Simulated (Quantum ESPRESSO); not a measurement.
Field gradients of LiHS from a PBE PAW density (pw.x of a modified build of Quantum ESPRESSO, JTH datasets) with the all-electron reconstruction of Petrilli and co-workers. The input of pw.x:

```
&CONTROL
  calculation = 'scf'
  prefix = 'x'
  pseudo_dir = './pseudo'
  outdir = './out'
  tprnfor = .true.
/
&SYSTEM
  ibrav = 0
  nat = 6
  ntyp = 3
  ecutwfc = 60
  ecutrho = 240
  occupations = 'fixed'
  nbnd = 14
/
&ELECTRONS
  conv_thr = 1e-11
/
ATOMIC_SPECIES
Li 6.940 Li.GGA_PBE-JTH.UPF
H 1.008 H.GGA_PBE-JTH.UPF
S 32.060 S.GGA_PBE-JTH.UPF
CELL_PARAMETERS angstrom
    6.095410000000     0.000000000000     0.000000000000
    0.000000000000     2.800015000000     2.743750000000
    0.000000000000    -2.800015000000     2.743750000000
ATOMIC_POSITIONS crystal
Li     0.000000000000     0.503130000000     0.503130000000
Li     0.500000000000     0.503130000000     0.503130000000
H      0.750000000000     0.985610000000     0.129990000000
H      0.250000000000     0.129990000000     0.985610000000
S      0.250000000000     0.472390000000     0.999750000000
S      0.750000000000     0.999750000000     0.472390000000
K_POINTS automatic
4 6 6 0 0 0
```
The cell comes from the Materials Project (a computed structure). It is LiHS in Ama2; whether this form has been observed was not checked. Stability against distortions was not tested. Forces on the atoms reach 0.18 eV/Å at this level.

Vzz is the sum of three terms, each taken along its main axis: the smooth valence density, the ions (nucleus and frozen core) with the augmentation charges of all other spheres, and the all-electron minus smooth density in the atom's own sphere. The split hangs on the datasets.  Cores are frozen. Against all-electron runs on small test molecules, this scheme's |Vzz| missed by −3 to +1 % on H, −3 % on S.

```
site            smooth valence density  ions and other spheres  own sphere  Vzz (a.u.)
--------------  ----------------------  ----------------------  ----------  ----------
H (atoms 3, 4)                  -0.642                   0.874           ?           ?
S (atoms 5, 6)                   0.051                   0.073           ?           ?
```

Question: Some entries are withheld; supply them.

Answer: 
- H (atoms 3, 4), own sphere: -0.001
- H (atoms 3, 4), Vzz (a.u.): 0.231
- S (atoms 5, 6), own sphere: 1.586
- S (atoms 5, 6), Vzz (a.u.): 1.710
